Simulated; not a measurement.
SiC (4H polytype, P6_3mc) under volume change, DFT-HSE06 with PAW potentials, shape and atoms relaxed at each volume.

```
V (Å³/atom)  E − E(relaxed) (meV/atom)  P (GPa)  gap on the k-mesh (eV)
-----------  -------------------------  -------  ----------------------
9.355                             70.3    26.26                    3.19
9.663                             29.7    16.21                    3.18
9.972                              7.0     7.52                    3.16
10.280                             0.0    -0.01                    3.15
10.588                             6.4    -6.52                    3.13
10.897                            24.5   -12.15                    3.11
11.205                            52.7   -17.02                    3.09
```

### Question
What does a third-order Birch–Murnaghan fit give for V₀, B₀ and B′?

### Answer
V₀ = 10.28 Å³/atom, B₀ = 233 GPa, B′ = 3.8.

### Question
How does the gap respond to pressure near equilibrium?

### Answer
dE_g/d ln V ≈ -0.6 eV, so dE_g/dP = −(dE_g/d ln V)/B₀ ≈ 2.4 meV/GPa (for the gap sampled on this mesh).

The cell was relaxed with HSE06 under the symmetry of its start.

Potentials: the later of the program's two PAW sets.
